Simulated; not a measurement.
Li:
```yaml
crystal:
  lattice:
    - [0.00000, 2.16177, 2.16177]
    - [2.16177, 0.00000, 2.16177]
    - [2.16177, 2.16177, 0.00000]
  atoms:
    - { symbol: Li, position: [0.00000, 0.00000, 0.00000] }
```

Relaxed with PBE. Special points in fractions of this cell's reciprocal vectors: Γ (0.000, 0.000, 0.000); X (0.500, 0.000, 0.500); U (0.625, 0.250, 0.625); K (0.375, 0.375, 0.750); L (0.500, 0.500, 0.500); W (0.500, 0.250, 0.750).

Problem. List the band energies nearest the Fermi level at these points for PBE in a plane-wave PAW code.

Solution. In eV from the Fermi level; about four levels below and three above (degenerate sets whole), none deeper than 8.9 eV; … stands for higher levels left out; points with the same levels are listed once.

```tsv
k	below	above
Γ	-3.55	…
X	–	1.56 4.74 …
U	–	2.55 3.09 …
L	–	0.01 2.94 …
W	–	3.53 3.53 …
```

Space group Fm-3m (fcc (Cu type)). The cell is a constructed one: a structure type filled with these elements; the Crystallography Open Database files this formula in space group No. 225, but the cells were not matched. It is not the phase usual at ambient conditions (space group No. 229). The PBE relaxation kept the symmetry of its start; phonons on a q-mesh show no instability.

Potentials: the later of the program's two PAW sets.
